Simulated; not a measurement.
CaMg$_{2}$Bi$_{2}$:
```cif
data_Bi2CaMg2
_chemical_formula_sum 'Ca1 Mg2 Bi2'
_space_group_name_H-M_alt 'P-3m1'
_space_group_IT_number 164
_space_group_name_Hall '-P 3 2"'
_cell_length_a 4.73541
_cell_length_b 4.73541
_cell_length_c 7.59428
_cell_angle_alpha 90.000
_cell_angle_beta 90.000
_cell_angle_gamma 120.000
loop_
_atom_site_label
_atom_site_type_symbol
_atom_site_symmetry_multiplicity
_atom_site_Wyckoff_symbol
_atom_site_fract_x
_atom_site_fract_y
_atom_site_fract_z
_atom_site_occupancy
Ca1 Ca 1 a 0.00000 0.00000 0.00000 1
Mg1 Mg 2 d 0.66667 0.33333 0.37106 1
Bi1 Bi 2 d 0.33333 0.66667 0.23700 1
```

Relaxed with the unnamed program at the PBEsol level (PAW). Indices refer to the conventional cell of P-3m1, a = b = 4.7354 Å, c = 7.5943 Å, α = β = 90.00°, γ = 120.00°.

**Question.** Simulate the powder diffraction pattern (Ag Kα, λ = 0.560885 Å; lines above 1 %) up to 2θ = 30°.

**Answer.** Simulated powder pattern, Ag Kα, λ = 0.560885 Å (kinematic, ideal powder, no thermal factors, no anomalous dispersion; the 30 strongest lines at most, above 1 %, up to 2θ = 30°):

```csv
2θ (°),d (Å),I/Imax (%),hkl
7.84,4.101,22,(1 0 -1 0)
8.47,3.797,24,(0002)
8.91,3.608,100,(0 1 -1 1)+(1 0 -1 1)
11.55,2.786,36,(0 1 -1 2)+(1 0 -1 2)
13.60,2.368,43,(1 1 -2 0)
14.96,2.154,39,(1 0 -1 3)+(0 1 -1 3)
15.72,2.050,4.3,(2 0 -2 0)
16.05,2.009,30,(1 1 -2 2)
16.29,1.980,23,(2 0 -2 1)+(0 2 -2 1)
16.99,1.899,4.6,(0004)
17.88,1.804,12,(2 0 -2 2)+(0 2 -2 2)
18.74,1.723,4.6,(0 1 -1 4)+(1 0 -1 4)
20.27,1.593,17,(0 2 -2 3)+(2 0 -2 3)
20.85,1.550,4.0,(2 1 -3 0)
21.28,1.519,23,(1 2 -3 1)+(2 1 -3 1)
21.83,1.481,14,(1 1 -2 4)
22.54,1.435,12,(1 2 -3 2)+(2 1 -3 2)
22.71,1.424,11,(1 0 -1 5)+(0 1 -1 5)
23.68,1.367,9.3,(3 0 -3 0)
24.50,1.322,20,(2 1 -3 3)+(1 2 -3 3)
25.19,1.286,8.8,(3 0 -3 2)+(0 3 -3 2)
26.57,1.220,7.1,(0 2 -2 5)+(2 0 -2 5)
27.01,1.201,3.3,(1 2 -3 4)+(2 1 -3 4)
27.41,1.184,5.9,(2 2 -4 0)
28.73,1.130,5.9,(2 2 -4 2)
28.87,1.125,9.0,(3 1 -4 1)+(1 3 -4 1)
29.10,1.116,4.2,(1 1 -2 6)
29.29,1.109,5.8,(3 0 -3 4)+(0 3 -3 4)
29.83,1.090,5.0,(3 1 -4 2)+(1 3 -4 2)
29.96,1.085,10.0,(2 1 -3 5)+(1 2 -3 5)
```

The workflow started from a Materials Project entry (that database holds measured and hypothetical structures alike); the Crystallography Open Database files this formula in space group No. 164, but the cells were not matched. Its standing as an ambient phase is unchecked. Symmetry was held in the PBEsol relaxation; its stability against distortions is not shown here. Scalar-relativistic: spin–orbit coupling is off unless named, which matters more the heavier the elements.

Potentials: the later of the program's two PAW sets.
